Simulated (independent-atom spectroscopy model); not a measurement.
## X-ray reflectivity of GaAs / B₄C / Sn / TaN / MgO

Calculated: specular X-ray reflectivity by Parratt recursion with Névot-Croce roughness and Henke factors; no beam divergence or background; θ is the grazing angle of incidence, not 2θ. Photon energy 8047.8 eV; layers from the top.

| layer | density (g/cm³) | thickness (nm) | roughness of its top (nm) |
| --- | --- | --- | --- |
| GaAs | 5.02 | 3.3 | 0.62 |
| B₄C | 2.17 | 4.01 | 0.26 |
| Sn | 6.83 | 40.3 | 0.44 |
| TaN | 12.98 | 9.19 | 0.11 |
| MgO | 3.58 | substrate | 0.38 |

(θ (°), log₁₀ R): (0.070, -0.01), (0.090, -0.01), (0.110, -0.01), (0.130, -0.02), (0.150, -0.02), (0.170, -0.02), (0.190, -0.03), (0.210, -0.04), (0.230, -0.04), (0.250, -0.06), (0.270, -0.08), (0.290, -0.12), (0.310, -0.20), (0.330, -0.38), (0.350, -0.84), (0.370, -1.29), (0.390, -1.77), (0.410, -1.87), (0.430, -1.08), (0.450, -1.53), (0.470, -1.59), (0.490, -0.97), (0.510, -1.34), (0.530, -2.10), (0.550, -1.16), (0.570, -1.28), (0.590, -2.01), (0.610, -1.63), (0.630, -1.51), (0.650, -1.76), (0.670, -1.78), (0.690, -1.85), (0.710, -2.21), (0.730, -1.94), (0.750, -1.78), (0.770, -2.15), (0.790, -3.39), (0.810, -2.13), (0.830, -1.97), (0.850, -2.40), (0.870, -3.77), (0.890, -2.49), (0.910, -2.37), (0.930, -2.79), (0.950, -3.46), (0.970, -3.06), (0.990, -3.16), (1.010, -3.84), (1.030, -3.80), (1.050, -3.87)

The reflectivity stays below one half from 0.33° on. Away from its ends the grid shows 9 minima deeper than 0.02 in log₁₀ R, and log₁₀ R is -3.9 at 1.05°. Above the critical angle this step would barely resolve the fastest fringes.
